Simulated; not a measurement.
An input:

Input:
```yaml
crystal:
  lattice:
    - [2.1880957069, 1.2632976454, 8.1567097746]
    - [-2.1880957069, 1.2632976454, 8.1567097746]
    - [0.0, -2.5265952908, 8.1567097746]
  atoms:
    - { symbol: Lu, position: [0.5, 0.5, 0.5] }
    - { symbol: Tl, position: [0.0, 0.0, 0.0] }
    - { symbol: Te, position: [0.7638449473, 0.7638449473, 0.7638449473] }
    - { symbol: Te, position: [0.2361550527, 0.2361550527, 0.2361550527] }
kpoints:
  mp_grid: { grid: [7, 7, 7] }
hamiltonian:
  xc: r2scan
  pseudopotentials: { kind: paw }
scf:
  occupations: { method: gaussian, width: 0.01 }
relax:
  f_tol: 0.01
  max_steps: 60
  cell: { stress_tol: 0.008 }
output: { eigenvalues: true }
```

### Question
How many symmetry operations and irreducible k-points will the run report?

### Answer
12 operations, 44 of 343 k-points.

### Question
With a cutoff of 500 eV, how many plane waves at Γ?

### Answer
3419.

It took roughly 80 core-seconds on shared server cores.

Space group R-3m. The workflow started from a Materials Project entry (that database holds measured and hypothetical structures alike); the Crystallography Open Database copy checked does not list it. Whether it is the stable phase at ambient conditions was not checked. Symmetry was held in the r²SCAN relaxation; whether a distortion lowers the energy is not shown. Scalar-relativistic: spin–orbit coupling is off unless named, which matters more the heavier the elements.

Potentials: the later of the program's two PAW sets.

The program is a plane-wave DFT code.
